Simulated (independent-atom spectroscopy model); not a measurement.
LiVO₃: electron-excited X-ray lines

Material: LiVO₃, density 3.034 g/cm³ (from a DFT-relaxed cell). Calculated thin-foil intensities (RBEB ionisation, xraylib yields and rates) for an ideal detector. Only a fixed set of main lines is modelled (Kα, Kβ; from Sc Lℓ, Lη, Lα, Lβ1-4,6,15, Lγ1-3; from Gd Mα and Mβ, which are rough), and Siegbahn partners within 80 eV are merged at their weighted mean. Lines under 0.5 % are left out.

Conditions: 200 keV beam, spectrum up to 10 keV.

Peaks as energy (keV) (assignment, relative intensity): 0.446 (V Lℓ, 6.4), 0.454 (V Lη, 2.1), 0.511 (V Lα1,2, 25.3), 0.518 (V Lβ1, 8.9), 0.525 (O Kα1,2, 100.0), 0.590 (V Lβ3,4, 2.2), 4.950 (V Kα1,2, 67.4), 5.427 (V Kβ1,3, 8.9).

Question: How do the shares of the listed intensity compare with the atomic fractions?

Answer: V: 54.8 % of the intensity, 20.0 % of the atoms; O: 45.2 % of the intensity, 60.0 % of the atoms. Ionisation cross sections and fluorescence yields differ from line to line. No peak is listed for Li (not excited, outside the range or under the cut).
